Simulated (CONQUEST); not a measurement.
Set-up for a self-consistent single point of CdS (F-43m, 8 atoms in the cell; from Materials Project mp-2469, changed as shown).

```
CELL_PARAMETERS angstrom
      6.00363     0.00000     0.00000
      0.00000     6.00363     0.00000
      0.00000     0.00000     6.00363
ATOMIC_POSITIONS crystal
  Cd 0.00000 0.00000 0.00000
  Cd 0.00000 0.50000 0.50000
  Cd 0.50000 0.00000 0.50000
  Cd 0.50000 0.50000 0.00000
  S  0.25000 0.25000 0.75000
  S  0.25000 0.75000 0.25000
  S  0.75000 0.25000 0.25000
  S  0.75000 0.75000 0.75000
```

Computed with PBE, numerical atomic orbitals double-zeta with polarisation (the shipped basis), PseudoDojo norm-conserving potentials made for PBE run with CONQUEST 1.3.

CONQUEST settings:

| key | value |
|---|---|
| basis | DZP |
| Diag.MPMeshX, Y, Z | 6 6 6 |
| potentials | PseudoDojo norm-conserving PBE |
| Grid.GridCutoff | 140 Ha |
| DM.SolutionMethod | diagon |
| Diag.kT | 0.001837 Ha |
| Diag.GammaCentred | true |
| minE.SCTolerance | 1.0e-06 |
| SC.MaxIters | 100 |
| SC.LinearMixingFactor | 0.3 |
| SC.KerkerPreCondition | true |
| SC.KerkerFactor | 0.1 1/bohr |
| AtomMove.TypeOfRun | static |

Question: Estimate, at this level of theory: gap on the k-point mesh and pressure.

Answer: The run gave:

- Gap on the k-point mesh: 1.08 eV
- Pressure: -1.12 GPa

Gaps are taken between levels on the mesh.

For comparison: a first run was changed to give this one (lattice scaled by 1.02), and from it to this one the free energy goes down by 3.4 meV/atom, the pressure goes from 1.91 to -1.12 GPa and the gap on the mesh goes from 1.241 to 1.080 eV.

The program uses no crystal symmetry, so grid and mesh can part values that symmetry would make equal. The atom-centred basis is finite, which shifts total energies, pressures and gaps against plane waves. The structure comes from a collection of computed structures, made at another level of theory; the collection holds predicted forms beside known ones.

Cost on one core: about 80 core-seconds (a rough figure).
